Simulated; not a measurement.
An ordered 4-atom cell of Al2BiSb on the zincblende lattice (P-4m2) (r2SCAN geometry), in the program:

Space group P-4m2 (No. 115). a = 4.435 Å, b = 4.435 Å, c = 6.261 Å, α = 90.00°, β = 90.00°, γ = 90.00°
```
atom  site  symmetry       x       y       z
  Sb    1a      -4m2  0.0000  0.0000  0.0000
  Al    2g      2mm.  0.0000  0.5000  0.7566
  Bi    1c      -4m2  0.5000  0.5000  0.5000
```

G0W0@HSE06 with 675 empty bands, a screening cutoff of 180 eV and a 4×4×2 mesh (PAW, contour deformation) gives 1.381 eV over the mesh points, from an HSE06 gap of 1.188 eV; it sums over 693 bands with 673 plane waves in the screening and a wave cutoff of 420 eV. G0W0 here is at a finite number of bands, screening cutoff and k mesh, not at the basis limit. The cell comes from a prototype generator: it can be a known phase or a hypothetical one. Spin polarisation is off.

Q: Another run gave a Kohn-Sham gap of 0.996 eV and a G0W0 gap of 1.272 eV, summing over 693 bands with 673 plane waves in the screening and a wave cutoff of 500 eV. What was changed?

A: Starting point r2SCAN, with them a wave cutoff of 500 eV. The Kohn-Sham gap has moved while bands and screening basis stay; the higher wave cutoff is that of a meta-GGA.

Q: Estimate the gap with starting point PBE0.

A: 1.557 eV (+0.176 eV), from a Kohn-Sham gap of 1.794 eV.

Spin-orbit coupling is left out; in compounds of Pb, Bi, Tl or Hg it can lower a gap by up to about 1 eV, split its edges or invert the bands.

The program warns that the k mesh is coarse for exact exchange in some of these runs, so their gaps aren't converged.

Timing: 3 timed runs behind this (inputs of 4 atoms) took 14 to 55 s of wall time each, on one NVIDIA H100 GPU, with 2 threads of AMD EPYC 7R13 (Zen 3). The hosts were shared, and the program was a development build.
